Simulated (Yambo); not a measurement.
Yambo run on AlP (wurtzite, space group P6_3mc, No. 186). The wavefunctions are PBE (Quantum ESPRESSO, PseudoDojo norm-conserving, 44 Ry, no spin-orbit coupling) ones on a 6×6×2 mesh (8 occupied bands); a = b = 3.8635 Å, c = 6.3414 Å, α = β = 90.00°, γ = 120.00°.

Yambo input:

```
rim_cut
gw0
dyson
el_el_corr
HF_and_locXC
ppa
em1d
RandQpts= 1000000
RandGvec= 1 Ry
EXXRLvcs= 44 Ry
VXCRLvcs= 176 Ry
Chimod= "HARTREE"
% BndsRnXp
 1 | 179 |
%
NGsBlkXp= 1 Ry
% LongDrXp
 1.0 | 1.0 | 1.0 |
%
PPAPntXp= 27.2114 eV
% GbndRnge
 1 | 179 |
%
GTermKind= "BG"
DysSolver= "n"
ExtendOut
% QPkrange
 1 | 1 | 8 | 9 |
 7 | 7 | 9 | 9 |
%
```

k points by index: 1 = Γ, 7 = M.

Resulting energies as the program prints them:

```
#    K-point    Band    Eo [eV]    E [eV]    E-Eo [eV]    Vxc [eV]    Vnlxc [eV]    Sc|Eo [eV]    Sc|E [eV]    dSc/dw|Eo [eV]    Re(Z)    Im(Z)
#
    1    8    0.000000    0.014007    0.014007    -11.93033    -13.95597    2.042801    2.039648    -6.174728    0.815048    -0.001559
    1    9    2.404272    3.182649    0.778377    -9.559400    -5.545130    -3.064821    -3.235893    -5.979393    0.819845    -0.001510
    7    9    1.943570    2.548442    0.604872    -8.680854    -4.914418    -3.028908    -3.161564    -5.966380    0.820167    -0.001509
```
(The two width columns are left out.) Convergence of these settings isn't established.

Geometry of the Materials Project entry, not relaxed at this level.

This is not the ordinary phase of the substance; no match was found in the copy of COD used, and its stability was not checked.
